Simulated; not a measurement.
A run. Input:

Input:
```yaml
crystal:
  lattice:
    - [0.0, 2.3958593524, 2.3958593524]
    - [2.3958593524, 0.0, 2.3958593524]
    - [2.3958593524, 2.3958593524, 0.0]
  atoms:
    - { symbol: Ta, position: [0.0, 0.0, 0.0] }
    - { symbol: C, position: [0.75, 0.75, 0.75] }
kpoints:
  mp_grid: { grid: [15, 15, 15] }
basis: { xc_grid: 2 }
hamiltonian:
  xc: pbesol
  pseudopotentials: { paw: { folder: ./paw }, kind: paw }
scf:
  occupations: { method: gaussian, width: 0.05 }
relax:
  f_tol: 0.002
  max_steps: 60
  cell: { stress_tol: 0.015 }
output: { eigenvalues: true }
```

Output (shortened):

```
Pseudopotential: Ta, paw, valence charge 13
Pseudopotential: C, paw, valence charge 4
Functional definition: PBEsol
Crystal: 2 atoms, lattice volume = 27.505 Å³
Basis set: ecut = 420 eV, 537 PW (Γ), exchange–correlation on 48×48×48 points (8 copies of the dense FFT grid, shifted against one another)
Bands: 13, of which v1, the nominal top of the filled ones, is band 9 counted from 1 (8 counted from 0)
Symmetry: 24 space group operations
Space group: F-43m (ITA 216), of the structure as read, at distance tolerance 3.0e-5 Å
k-points: 120 of 3375 (time reversal used)
SCF iter   1: F=—  HF=-10055.605754 eV  |F-HF|=—  |Δ(HF+E_count)|=         —  Δρ=1.18e-1  dr2=5.31e0  ethr=3.10e-3  ⟨swp⟩=5.4  Hψ=7515  notcnv=0
preconditioner: auto → none
SCF iter   2: F=—  HF=-10054.827998 eV  |F-HF|=—  |Δ(HF+E_count)|=   7.78e-1  Δρ=7.71e-2  dr2=2.31e0  ethr=3.10e-3  ⟨swp⟩=2.0  Hψ=2991  notcnv=0  defer=54
SCF iter   3: F=—  HF=-10054.218282 eV  |F-HF|=—  |Δ(HF+E_count)|=   6.10e-1  Δρ=3.47e-3  dr2=1.71e-3  ethr=3.10e-3  ⟨swp⟩=2.6  Hψ=2728  notcnv=0  defer=55
SCF iter   4: F=—  HF=-10054.219272 eV  |F-HF|=—  |Δ(HF+E_count)|=   9.91e-4  Δρ=8.97e-4  dr2=7.48e-5  ethr=1.01e-5  ⟨swp⟩=2.1  Hψ=3636  notcnv=0  defer=54
SCF iter   5: F=—  HF=-10054.219365 eV  |F-HF|=—  |Δ(HF+E_count)|=   9.27e-5  Δρ=7.83e-5  dr2=1.25e-6  ethr=4.40e-7  ⟨swp⟩=1.9  Hψ=2277  notcnv=0  defer=54
SCF iter   6: F=-10054.219365 eV  HF=-10054.219365 eV  |F-HF|=2.49e-10  |Δ(HF+E_count)|=   4.43e-7  Δρ=9.56e-6  dr2=9.70e-9  ethr=5.88e-10  ⟨swp⟩=8.2  Hψ=7965  notcnv=0
SCF 1 converged in 6 iterations: F = -10054.219365 eV  dr2 = 9.70e-9
relax step   1: F+E_penalty+E_count = -10054.21936465 eV  Δ(F+E_penalty+E_count) = +0.000e0 eV  max|allowed force component| = 4.256e-16 eV/Å  Δτ_max = 0.0000 Å  P = -0.165 GPa  Ω = 27.505 Å³  (6 SCF iters, dr2 threshold 1.00e-7 eV, accepted)
Crystal: 2 atoms, lattice volume = 27.481 Å³
iter 1 solved again at ethr=7.10e-8 eV; its pass at ethr=3.10e-3 eV (dr2=1.21e-5 eV) is discarded
SCF iter   1: F=—  HF=-10054.219397 eV  |F-HF|=—  |Δ(HF+E_count)|=         —  Δρ=1.75e-4  dr2=1.11e-5  ethr=7.10e-8  ⟨swp⟩=1.0  Hψ=8774  notcnv=0
preconditioner: auto → none
SCF iter   2: F=—  HF=-10054.219395 eV  |F-HF|=—  |Δ(HF+E_count)|=   2.46e-6  Δρ=5.07e-5  dr2=8.75e-7  ethr=6.55e-8  ⟨swp⟩=2.0  Hψ=1891  notcnv=0
iter 3 did not close the SCF: its close was put off for the readings that it lacked (scf_convergence_deferred on its scf_iter line)
SCF iter   3: F=-10054.219394 eV  HF=-10054.219394 eV  |F-HF|=6.06e-9  |Δ(HF+E_count)|=   2.21e-7  Δρ=9.28e-6  dr2=1.62e-8  ethr=5.15e-9  ⟨swp⟩=2.0  Hψ=1922  notcnv=0
iter 4 did not close the SCF: its close was put off for the readings that it lacked (scf_convergence_deferred on its scf_iter line)
SCF iter   4: F=-10054.219394 eV  HF=-10054.219394 eV  |F-HF|=2.00e-11  |Δ(HF+E_count)|=   1.54e-9  Δρ=1.19e-6  dr2=1.97e-10  ethr=9.56e-11  ⟨swp⟩=2.2  Hψ=1946  notcnv=0
iter 5 did not close the SCF: its close was put off for the readings that it lacked (scf_convergence_deferred on its scf_iter line)
SCF iter   5: F=-10054.219394 eV  HF=-10054.219394 eV  |F-HF|=0.00e0  |Δ(HF+E_count)|=  5.82e-11  Δρ=1.10e-7  dr2=1.05e-12  ethr=1.16e-12  ⟨swp⟩=2.7  Hψ=2453  notcnv=0
SCF iter   6: F=-10054.219394 eV  HF=-10054.219394 eV  |F-HF|=1.82e-12  |Δ(HF+E_count)|=  9.09e-12  Δρ=1.05e-8  dr2=2.41e-14  ethr=1.00e-12  ⟨swp⟩=1.0  Hψ=3600  notcnv=0
SCF 2 converged in 6 iterations: F = -10054.219394 eV  dr2 = 2.41e-14
relax step   2: F+E_penalty+E_count = -10054.21939448 eV  Δ(F+E_penalty+E_count) = -2.983e-5 eV  max|allowed force component| = 4.256e-16 eV/Å  Δτ_max = 0.0000 Å  P = +0.047 GPa  Ω = 27.481 Å³  energy of the carried Pulay correction = +2.078e-5 eV  (6 SCF …
Crystal: 2 atoms, lattice volume = 27.486 Å³
iter 1 solved again at ethr=3.45e-9 eV; its pass at ethr=3.10e-3 eV (dr2=5.87e-7 eV) is discarded
SCF iter   1: F=—  HF=-10054.219390 eV  |F-HF|=—  |Δ(HF+E_count)|=         —  Δρ=3.90e-5  dr2=5.41e-7  ethr=3.45e-9  ⟨swp⟩=1.0  Hψ=8774  notcnv=0
preconditioner: auto → none
SCF iter   2: F=—  HF=-10054.219391 eV  |F-HF|=—  |Δ(HF+E_count)|=   2.73e-7  Δρ=1.12e-5  dr2=4.28e-8  ethr=3.18e-9  ⟨swp⟩=2.0  Hψ=1905  notcnv=0
iter 3 did not close the SCF: its close was put off for the readings that it lacked (scf_convergence_deferred on its scf_iter line)
SCF iter   3: F=-10054.219391 eV  HF=-10054.219391 eV  |F-HF|=2.69e-10  |Δ(HF+E_count)|=   1.11e-8  Δρ=1.87e-6  dr2=6.78e-10  ethr=2.52e-10  ⟨swp⟩=2.0  Hψ=1927  notcnv=0
iter 4 did not close the SCF: its close was put off for the readings that it lacked (scf_convergence_deferred on its scf_iter line)
SCF iter   4: F=-10054.219391 eV  HF=-10054.219391 eV  |F-HF|=3.64e-12  |Δ(HF+E_count)|=  8.19e-11  Δρ=2.75e-7  dr2=1.12e-11  ethr=3.99e-12  ⟨swp⟩=2.2  Hψ=1944  notcnv=0
iter 5 did not close the SCF: its close was put off for the readings that it lacked (scf_convergence_deferred on its scf_iter line)
SCF iter   5: F=-10054.219391 eV  HF=-10054.219391 eV  |F-HF|=0.00e0  |Δ(HF+E_count)|=  3.64e-12  Δρ=2.29e-8  dr2=4.38e-14  ethr=1.00e-12  ⟨swp⟩=1.0  Hψ=1560  notcnv=0
iter 6 did not close the SCF: its close was put off for the readings that it lacked (scf_convergence_deferred on its scf_iter line)
SCF iter   6: F=-10054.219391 eV  HF=-10054.219391 eV  |F-HF|=1.82e-12  |Δ(HF+E_count)|=  3.64e-12  Δρ=5.48e-9  dr2=9.74e-15  ethr=1.00e-12  ⟨swp⟩=1.0  Hψ=1560  notcnv=0
SCF iter   7: F=-10054.219391 eV  HF=-10054.219391 eV  |F-HF|=5.46e-12  |Δ(HF+E_count)|=  1.82e-12  Δρ=1.79e-9  dr2=1.18e-15  ethr=1.00e-12  ⟨swp⟩=1.0  Hψ=3601  notcnv=0
SCF 3 converged in 7 iterations: F = -10054.219391 eV  dr2 = 1.18e-15
relax step   3: F+E_penalty+E_count = -10054.21939066 eV  Δ(F+E_penalty+E_count) = +3.813e-6 eV  max|allowed force component| = 3.423e-16 eV/Å  Δτ_max = 0.0000 Å  P =  0.000 GPa  Ω = 27.486 Å³  energy of the carried Pulay correction = +1.617e-5 eV  (7 SCF …
Crystal: 2 atoms, lattice volume = 27.486 Å³
iter 1 solved again at ethr=2.68e-8 eV; its pass at ethr=3.10e-3 eV (dr2=4.55e-6 eV) is discarded
SCF iter   1: F=—  HF=-10054.219367 eV  |F-HF|=—  |Δ(HF+E_count)|=         —  Δρ=2.68e-6  dr2=3.16e-10  ethr=2.68e-8  ⟨swp⟩=3.1  Hψ=12087  notcnv=0
preconditioner: auto → none
SCF iter   2: F=—  HF=-10054.219367 eV  |F-HF|=—  |Δ(HF+E_count)|=   3.08e-8  Δρ=1.41e-6  dr2=6.77e-11  ethr=1.86e-12  ⟨swp⟩=3.0  Hψ=3357  notcnv=0
SCF iter   3: F=—  HF=-10054.219367 eV  |F-HF|=—  |Δ(HF+E_count)|=  1.04e-10  Δρ=2.54e-7  dr2=4.22e-12  ethr=1.00e-12  ⟨swp⟩=1.0  Hψ=1560  notcnv=0
iter 4 did not close the SCF: its close was put off for the readings that it lacked (scf_convergence_deferred on its scf_iter line)
SCF iter   4: F=-10054.219367 eV  HF=-10054.219367 eV  |F-HF|=5.46e-12  |Δ(HF+E_count)|=  9.09e-12  Δρ=3.67e-8  dr2=1.17e-13  ethr=1.00e-12  ⟨swp⟩=1.0  Hψ=1560  notcnv=0
iter 5 did not close the SCF: its close was put off for the readings that it lacked (scf_convergence_deferred on its scf_iter line)
SCF iter   5: F=-10054.219367 eV  HF=-10054.219367 eV  |F-HF|=5.46e-12  |Δ(HF+E_count)|=  1.82e-12  Δρ=1.73e-8  dr2=7.68e-14  ethr=1.00e-12  ⟨swp⟩=1.0  Hψ=1560  notcnv=0
iter 6 did not close the SCF: its close was put off for the readings that it lacked (scf_convergence_deferred on its scf_iter line)
SCF iter   6: F=-10054.219367 eV  HF=-10054.219367 eV  |F-HF|=1.82e-12  |Δ(HF+E_count)|=  3.64e-12  Δρ=5.82e-9  dr2=7.28e-15  ethr=1.00e-12  ⟨swp⟩=1.0  Hψ=1560  notcnv=0
iter 7 did not close the SCF: its close was put off for the readings that it lacked (scf_convergence_deferred on its scf_iter line)
SCF iter   7: F=-10054.219367 eV  HF=-10054.219367 eV  |F-HF|=7.28e-12  |Δ(HF+E_count)|=  1.82e-12  Δρ=1.35e-9  dr2=3.53e-16  ethr=1.00e-12  ⟨swp⟩=1.0  Hψ=1560  notcnv=0
SCF iter   8: F=-10054.219367 eV  HF=-10054.219367 eV  |F-HF|=0.00e0  |Δ(HF+E_count)|=  1.82e-12  Δρ=1.20e-9  dr2=5.01e-16  ethr=1.00e-12  ⟨swp⟩=2.1  Hψ=4067  notcnv=0
SCF 4 converged in 8 iterations: F = -10054.219367 eV  dr2 = 5.01e-16
relax step   4: F+E_penalty+E_count = -10054.21936739 eV  Δ(F+E_penalty+E_count) = +2.327e-5 eV  max|allowed force component| = 3.146e-16 eV/Å  Δτ_max = 0.0000 Å  P = -0.001 GPa  Ω = 27.486 Å³  stress off target by 8.37e-4 GPa  SCF on the basis re-selected at …
basis re-selected at this cell: Δ(F+E_penalty+E_count) = +2.327e-5 eV, ΔP = -0.001 GPa vs the last step
the relaxation is at rest under the 24 symmetry operations that the run kept from its start: a minimum is not shown …
SCF converged after 8 iterations
Stability not checked: this state was not tested for a lower state beside it, because too few of the mixer's solves of this state at the end of the SCF gave a …
Free energy (F): -10054.219367 eV
Harris-Foulkes:  -10054.219367 eV  (|F-HF|=0.00e0)
Internal energy: -10054.218261 eV  (E = F + TS)
E sigma→0 (E₀):  -10054.218814 eV
Entropy (-TS):   -0.001107 eV (-0.553 meV/atom)
Fermi energy:    14.698330 eV
--- Per-component energies (eV) ---
  E_band       = -141.527772
  E_kinetic    = 477.534535
  E_local      = -779.055030  (includes V_loc(G=0)·N_el)
  E_nonlocal   = 15.772059
  E_hartree    = 273.714580
  E_xc         = -364.921721
  E_vxc        = -290.441837  (∫ρ·V_xc dr)
  E_paw        = -8277.392205  (= ΣΔE_a)
  E_vpaw       = -112.766773  (= ΣTr[D̂ρ^β])
  E_aug_tail   = 0.000114  (compensation charges beyond the density's cutoff)
  E_ewald      = -1400.105405
  E_core_change = 0.234813  (= ΣΔE_core)
  E_smearing   = -0.001107  (= −TS)
  E_closure    = 0.000000  (closes the sum)
  Σ components = -10054.219367   (vs F -10054.219367, Δ=0.00e0)
  [band-id]    e_kinetic+e_local+e_nonlocal+2·e_hartree+e_vxc+e_vpaw+e_augmentation_tail = -141.527772   (vs E_band -141.527772, Δ=-2.04e-8)
--- Forces (eV/Å), atoms counted from 1 ---
  atom   1  Ta     0.00000000     0.00000000     0.00000000
  atom   2  C      0.00000000     0.00000000     0.00000000
  max |Σ_I F_I| component: 2.22e-16 eV/Å
--- Stress (GPa, compression-positive) ---
       -0.000837       0.000000       0.000000
        0.000000      -0.000837       0.000000
        0.000000       0.000000      -0.000837
  P = ⅓ Tr σ = -0.0008 GPa (-0.008 kbar)
--- Band table (eV; the first three rows and the last of 120) ---
  k-point 0: bands = ["-53.5154", "-19.9138", "-19.9138", "-19.9138", "1.9481", "10.1800", "10.1800", "10.1800", "16.0641", "16.0641", "17.4823", "22.9198", "22.9198"]
  k-point 1: bands = ["-53.5147", "-19.9303", "-19.9162", "-19.9162", "2.0322", "10.0904", "10.2242", "10.2242", "16.0041", "16.0041", "17.7009", "22.7735", "23.0240"]
  k-point 2: bands = ["-53.5126", "-19.9768", "-19.9229", "-19.9229", "2.2715", "9.8763", "10.3447", "10.3447", "15.8736", "15.8736", "18.2620", "22.4336", "23.2241"]
  k-point 119: bands = ["-53.4923", "-20.1912", "-20.1335", "-20.0505", "4.5838", "9.7103", "10.8743", "12.8092", "13.3445", "16.2244", "17.7400", "19.6438", "21.4514"]
--- Relaxed structure (3 steps of the walk, 3 accepted, 1 SCFs on fresh bases) ---
  F+E_penalty+E_count = -10054.21936739 eV   max|allowed force component| = 3.146e-16 eV/Å   (the final SCF, on the basis selected at the relaxed cell)
  cell:  # Å, volume = 27.4861 Å³
    - [0.0, 2.395305659321601, 2.395305659321601]
    - [2.395305659321601, 0.0, 2.395305659321601]
    - [2.395305659321601, 2.395305659321601, 0.0]
  atoms:
    - { symbol: Ta, position: [0.0, 0.0, 0.0] }
    - { symbol: C, position: [0.75, 0.75, 0.75] }
```

Cost: roughly 22 core-seconds on shared cores.

The start of the workflow was typed in or built on a structure type; neither database checked (COD, Materials Project) lists it. It is not the phase usual at ambient conditions (space group No. 225). The PBEsol relaxation kept the symmetry of its start; whether a distortion lowers the energy is not shown. No spin polarisation was allowed. Scalar-relativistic: spin–orbit coupling is off unless named, which matters more the heavier the elements.

Potentials: the earlier of the program's two PAW sets. The files were generated under PBE; for other functionals the program regenerates the frozen cores, and for LDA and PBEsol the local potential too.

The program is a plane-wave DFT code.
